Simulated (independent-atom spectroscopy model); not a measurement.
## Yb₂Se₃: ion backscattering

Material: Yb₂Se₃, density 6.565 g/cm³ (from a DFT-relaxed cell). Calculated for a thin film: kinematic factor at the mean atomic weight, Rutherford cross section in the laboratory frame with L'Ecuyer screening, area = atoms × cross section. Energy loss, isotope splitting and nuclear resonances are left out, resolution is ideal, and atoms about as light as the ion give no peak.

Input settings:

```yaml
task: "rbs"
elements: ["Yb", "Se"]
counts: [2, 3]
density: 6.565   # g/cm^3
ion: "He"
ion_energy: 2.0   # MeV
scattering_angle: 120   # deg
```

Conditions: 2 MeV ⁴He ions, scattering angle 120°.

| energy (keV) | assignment | relative intensity | kinematic factor | cross section (b/sr) |
| --- | --- | --- | --- | --- |
| 1718 | Se | 35.6 | 0.8588 | 2.64 |
| 1866 | Yb | 100.0 | 0.9329 | 11.1 |

Task: How do the shares of the listed intensity compare with the atomic fractions?

Result: Yb: 73.7 % of the intensity, 40.0 % of the atoms; Se: 26.3 % of the intensity, 60.0 % of the atoms. The Rutherford cross section grows roughly as Z².
